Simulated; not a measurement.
KF (rock salt, Fm-3m) under volume change, plane-wave PAW PBE, scaled uniformly.

```tsv
V (Å³/atom)	E − E(relaxed) (meV/atom)	P (GPa)	gap on the k-mesh (eV)
18.118	17.6	3.43	6.46
18.715	7.3	2.08	6.28
19.313	1.8	0.95	6.12
19.910	0.0	0.00	5.96
20.507	1.6	-0.80	5.82
21.104	5.8	-1.47	5.68
21.702	12.3	-2.03	5.55
```

Task: What does a third-order Birch–Murnaghan fit give for V₀, B₀ and B′?

Result: V₀ = 19.91 Å³/atom, B₀ = 29.0 GPa, B′ = 4.8.

Task: How does the gap respond to pressure near equilibrium?

Result: dE_g/d ln V ≈ -5.0 eV, so dE_g/dP = −(dE_g/d ln V)/B₀ ≈ 170 meV/GPa (for the gap sampled on this mesh).

The PBE relaxation kept the symmetry of its start; phonons on a q-mesh show no instability.

Potentials: the later of the program's two PAW sets.
